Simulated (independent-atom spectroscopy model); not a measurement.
Model calculation of the specular X-ray reflectivity by Parratt recursion with Névot-Croce roughness and Henke factors; no beam divergence or background; θ is the grazing angle of incidence, not 2θ. Photon energy 8047.8 eV (λ = 1.5406 Å).

Task: A film of CdTe lies on Si (density 2.33 g/cm³, roughness 0.94 nm). What thickness, density and surface roughness give this curve?

| θ (°) | log₁₀ R |
| --- | --- |
| 0.1 | -0.04 |
| 0.15 | -0.06 |
| 0.2 | -0.09 |
| 0.25 | -0.22 |
| 0.3 | -0.41 |
| 0.35 | -0.67 |
| 0.4 | -1.06 |
| 0.45 | -1.58 |
| 0.5 | -2.28 |
| 0.55 | -2.70 |
| 0.6 | -2.51 |
| 0.65 | -2.44 |
| 0.7 | -2.51 |
| 0.75 | -2.71 |
| 0.8 | -3.03 |
| 0.85 | -3.49 |
| 0.9 | -4.03 |
| 0.95 | -4.11 |
| 1 | -3.91 |
| 1.05 | -3.84 |
| 1.1 | -3.90 |
| 1.15 | -4.07 |
| 1.2 | -4.35 |
| 1.25 | -4.76 |
| 1.3 | -5.29 |
| 1.35 | -5.50 |
| 1.4 | -5.32 |
| 1.45 | -5.22 |
| 1.5 | -5.25 |
| 1.55 | -5.40 |
| 1.6 | -5.65 |
| 1.65 | -6.02 |
| 1.7 | -6.51 |
| 1.75 | -6.92 |
| 1.8 | -6.85 |
| 1.85 | -6.73 |
| 1.9 | -6.74 |
| 1.95 | -6.86 |
| 2 | -7.08 |
| 2.05 | -7.41 |
| 2.1 | -7.86 |
| 2.15 | -8.36 |
| 2.2 | -8.53 |
| 2.25 | -8.43 |
| 2.3 | -8.41 |
| 2.35 | -8.50 |
| 2.4 | -8.70 |
| 2.45 | -9.00 |

Result: The curve was made with thickness 10.3 nm, density 5.56 g/cm³ and roughness 0.92 nm. In a fit the fringe spacing fixes the thickness, the fringe contrast, and the critical angle where the film's is the higher one, the density, and the decay at high angle the roughness. Three successive clear minima on this grid, from 1.35° to 2.2°, give λ/(2Δsin θ) ≈ 10 nm without a refraction correction.
